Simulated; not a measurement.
Computed with DFT PBE, scalar-relativistic, plane waves, PAW. Settings: cutoff 420 eV, Γ-centred meshes spaced at most about 0.3 Å⁻¹, and about 0.25 Å⁻¹ or finer for metals (2π included), Gaussian smearing. No spin polarisation.

All energies are static (0 K, no zero-point motion).

Task: Which of these relaxed structures of NiBH is the lowest in energy?
1.

```
CELL_PARAMETERS angstrom
2.86740 0.00000 0.00000
0.00000 2.86740 0.00000
0.00000 0.00000 5.22134
ATOMIC_POSITIONS crystal
Ni 0.50000 0.00000 0.14724
Ni 0.00000 0.50000 0.85276
B 0.50000 0.00000 0.74526
B 0.00000 0.50000 0.25474
H 0.50000 0.00000 0.50254
H 0.00000 0.50000 0.49746
```

2.

```
CELL_PARAMETERS angstrom
3.82016 0.00000 0.00000
-1.91008 3.30835 0.00000
0.00000 0.00000 3.25764
ATOMIC_POSITIONS crystal
Ni 0.33333 0.66667 0.75000
Ni 0.66667 0.33333 0.25000
B 0.00000 0.00000 0.50000
B 0.00000 0.00000 0.00000
H 0.33333 0.66667 0.25000
H 0.66667 0.33333 0.75000
```

3.

```
CELL_PARAMETERS angstrom
3.86760 0.00000 0.00000
1.00776 3.84083 0.00000
0.01898 0.78365 7.65747
ATOMIC_POSITIONS crystal
Ni 0.35388 0.58646 0.85050
Ni 0.75499 0.97585 0.88860
Ni 0.24502 0.02415 0.11141
Ni 0.64612 0.41354 0.14950
B 0.09346 0.57461 0.09772
B 0.79113 0.86472 0.22380
B 0.90654 0.42539 0.90228
B 0.20887 0.13528 0.77620
H 0.28799 0.31054 0.24222
H 0.79324 0.83316 0.38194
H 0.71201 0.68946 0.75777
H 0.20676 0.16684 0.61806
```

Result: 3. The next of these, cell 1, lies 139 meV/atom higher. Forms: cell 3 P-1; cell 1 P4/nmm; cell 2 P6_3/mmc. Counting H atoms around B and Ni (those within 1.25 times the shortest such distance or 1.15 times the sum of covalent radii; the shortest distance is added where it exceeds 1.18 times the sum of covalent radii): cell 3 has Ni 1, B 1; cell 1 has Ni 1, B 1; cell 2 has Ni 2, B 6 from 2.4 Å. Cell 3 holds B–B units of three or more atoms (shortest 1.78 Å); cell 2 holds B–B chains (shortest 1.63 Å) (bonds between like non-metal atoms; other contacts aren't counted). Origin: cell 1 and cell 2, invented; cell 3, invented, then shaken at random and relaxed again. Even the lowest of the cells shown lies +0.04 eV/atom against the elements.

Weakly bound directions are ill-defined at this level, which has no dispersion term (P-1), and this can change margins and order among such cells. With hydrogen, zero-point motion can shift such differences by 10 meV/atom or more. A magnetic state wasn't ruled out in cells without spin, among them P-1, P4/nmm, P6_3/mmc. Cells relaxed within their symmetry can be saddle points. Some candidate types were left out of the draw beforehand, so a known form may be missing.
